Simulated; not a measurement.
Problem. Name crystals whose computed values (r²SCAN in a plane-wave PAW code) fall in these windows: gap (eV) 0.93 to 1.2; Θ_D (K) 270 to 330.

Solution. 

```json
[
 {"crystal": "InP, wurtzite", "gap (eV)": "1.09", "Θ_D (K)": "302"},
 {"crystal": "InP, P6_3mc (In on 2b, P on 2b, In on 2a, P on 2a)", "gap (eV)": "1.06", "Θ_D (K)": "303"}
]
```
Others may fit too.

Built on a structure type that need not be the filed one of that space group: InP, P6_3mc (In on 2b, P on 2b, In on 2a, P on 2a). Not the usual ambient phase: InP, wurtzite; InP, P6_3mc (In on 2b, P on 2b, In on 2a, P on 2a). All cells were relaxed under the symmetry of their starts (and spin orders); stability against distortions was not tested throughout. Scalar-relativistic: spin–orbit coupling is off unless named, which matters more the heavier the elements.

Potentials: the earlier of the program's two PAW sets. The files were generated under PBE; for other functionals the program regenerates the frozen cores, and for LDA and PBEsol the local potential too.
